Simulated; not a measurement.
ZrO2:
```yaml
crystal:
  lattice:
    - [5.12756, 0.00000, 0.00000]
    - [0.00000, 5.21156, 0.00000]
    - [-0.88319, 0.00000, 5.22143]
  atoms:
    - { symbol: Zr, position: [0.72285, 0.95672, 0.79050] }
    - { symbol: Zr, position: [0.27715, 0.04328, 0.20950] }
    - { symbol: Zr, position: [0.27715, 0.45672, 0.70950] }
    - { symbol: Zr, position: [0.72285, 0.54328, 0.29050] }
    - { symbol: O, position: [0.07005, 0.16344, 0.84128] }
    - { symbol: O, position: [0.92995, 0.83656, 0.15872] }
    - { symbol: O, position: [0.92995, 0.66344, 0.65872] }
    - { symbol: O, position: [0.07005, 0.33656, 0.34128] }
    - { symbol: O, position: [0.55137, 0.25772, 0.02052] }
    - { symbol: O, position: [0.44863, 0.74228, 0.97948] }
    - { symbol: O, position: [0.44863, 0.75772, 0.47948] }
    - { symbol: O, position: [0.55137, 0.24228, 0.52052] }
```

Relaxed with PBEsol. Independent-particle spectrum: no excitons, no local fields, no scissors shift; 0.1 eV broadening; ε₁ of the summed bands alone.

**Question.** Tabulate the dielectric function from PBEsol in a plane-wave PAW code.

**Answer.** 

```tsv
E (eV)	ε₁ xx	ε₂ xx	ε₁ yy	ε₂ yy	ε₁ zz	ε₂ zz
0.0	5.41	0.00	5.42	0.00	5.03	0.00
0.3	5.42	0.00	5.42	0.00	5.04	0.00
0.6	5.44	0.00	5.45	0.00	5.05	0.00
0.9	5.48	0.00	5.49	0.00	5.09	0.00
1.2	5.53	0.00	5.55	0.00	5.13	0.00
1.5	5.61	0.00	5.62	0.00	5.19	0.00
1.8	5.70	0.00	5.72	0.00	5.26	0.00
2.1	5.82	0.00	5.85	0.00	5.36	0.00
2.4	5.98	0.00	6.02	0.00	5.48	0.00
2.7	6.17	0.00	6.23	0.00	5.62	0.00
3.0	6.41	0.00	6.51	0.00	5.81	0.00
3.3	6.73	0.00	6.91	0.00	6.04	0.00
3.6	7.17	0.00	7.74	0.14	6.35	0.00
3.9	7.86	0.03	7.92	0.98	6.79	0.01
4.2	9.06	0.40	8.26	1.09	7.48	0.17
4.5	10.10	1.52	9.59	1.87	8.19	0.71
4.8	10.84	4.40	10.08	3.71	9.23	1.63
5.1	9.56	5.65	8.26	5.56	9.47	3.56
5.4	6.50	6.94	6.47	5.95	7.48	5.37
5.7	6.42	5.74	6.63	5.13	6.97	4.96
6.0	7.07	5.77	6.50	5.85	5.80	4.99
6.3	6.49	7.57	6.12	6.02	6.17	4.62
6.6	4.52	7.93	5.78	6.38	6.19	4.81
6.9	3.64	6.80	4.65	7.28	6.12	5.12
7.2	3.58	6.63	4.38	6.24	6.53	5.41
7.5	3.67	6.31	4.72	6.56	6.25	6.17
7.8	3.80	6.14	4.61	7.74	6.47	7.00
8.1	3.84	7.79	3.64	8.39	5.50	9.41
8.4	2.36	8.08	2.38	8.72	4.21	9.68
8.7	2.06	8.15	1.24	8.89	2.52	11.02
9.0	-0.02	8.23	-0.74	8.33	-0.94	10.37
9.3	-0.60	7.40	-1.57	7.26	-2.08	8.22
9.6	-1.18	6.93	-1.86	6.22	-2.01	7.07
9.9	-2.44	6.31	-2.37	5.43	-2.44	6.51
10.2	-2.44	5.11	-2.37	4.71	-3.22	5.60
10.5	-2.84	4.32	-2.32	3.39	-3.30	4.36
10.8	-2.49	3.31	-1.61	3.20	-2.90	3.32
11.1	-2.19	2.77	-1.65	3.12	-2.73	2.85
11.4	-2.09	2.49	-1.77	2.48	-2.54	2.19
11.7	-1.83	1.84	-1.22	2.05	-1.97	1.54
12.0	-1.38	1.63	-1.12	2.11	-1.58	1.45
```

**Question.** From ε at 4.2 eV (xx: 9.06 + 0.40i), find n, k, the normal reflectivity and the absorption coefficient.

**Answer.** n = 3.01, k = 0.066, R = 25 %, α = 2kE/ħc = 28000 cm⁻¹.

With all bands, ε∞ without local fields is 5.62 (xx), 5.62 (yy), 5.24 (zz). DFPT, with local fields, gives 5.40 (xx), 5.46 (yy), 5.06 (zz).

Space group P2_1/c. The PBEsol relaxation kept the symmetry of its start; phonons on a q-mesh show no instability. The run is not spin-polarised. Scalar-relativistic: spin–orbit coupling is off unless named, which matters more the heavier the elements.

Potentials: the earlier of the program's two PAW sets. The files were generated under PBE; for other functionals the program regenerates the frozen cores, and for LDA and PBEsol the local potential too.
